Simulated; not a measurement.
TaAgO3 (space group R-3c)

```xyz
10
Lattice="2.7064 1.5626 4.5726 -2.7064 1.5626 4.5726 0.0000 -3.1251 4.5726" Properties=species:S:1:pos:R:3 pbc="T T T"
Ta     0.0000     0.0000     6.8589
Ta     0.0000     0.0000     0.0000
O      0.4036    -1.5626     5.7157
O      1.1514     1.1308     5.7157
O     -1.5550     0.4317     5.7157
O     -1.1514    -1.1308     8.0020
O     -0.4036     1.5626     8.0020
O      1.5550    -0.4317     8.0020
Ag     0.0000     0.0000    10.2883
Ag     0.0000     0.0000     3.4294
```

A phonon eigenvector at Γ is frozen into this cell: atom i moves by Q times the vector below, so Q is the largest atomic displacement, in Å. The cell is held.

```csv
atom,x,y,z
Ta1,0.000,0.000,0.203
Ta2,0.000,0.000,-0.203
O3,1.000,0.000,0.000
O4,-0.500,0.866,0.000
O5,-0.500,-0.866,0.000
O6,-0.500,0.866,0.000
O7,1.000,0.000,0.000
O8,-0.500,-0.866,0.000
```

Atoms not listed stay in place.

The numbers are results of LDA (plane waves to 420 eV, PAW, scalar-relativistic), not measurements. k mesh 8×8×8 (Γ-centred), Fermi-Dirac smearing 0.05 eV. Spin-orbit coupling is left out, though Ta is heavy. TaAgO3 is run without spin polarisation. TaAgO3 was relaxed with its symmetry unable to fall. The relaxation of TaAgO3 began in R3c and ended in this group.

At one point of the scan the forces (eV/Å) are:

```
atom      Fx      Fy      Fz
----  ------  ------  ------
Ta1    0.000   0.000  -2.959
Ta2    0.000   0.000   2.959
O3    -2.451   0.000   0.000
O4     1.225  -2.122   0.000
O5     1.225   2.122   0.000
O6     0.366  -0.634   0.000
O7    -0.732   0.000   0.000
O8     0.366   0.634   0.000
Ag9    0.000   0.000   0.000
Ag10   0.000   0.000   0.000
```

Task: Which point is it?
A. Q = 0.187 Å
B. Q = 0.093 Å
C. Q = 0.140 Å
D. Q = 0.233 Å

Result: D, Q = 0.233 Å

(For displaced atoms, the force is minus the slope of the energy, and its curvature is a force constant, which sets phonon frequencies.)
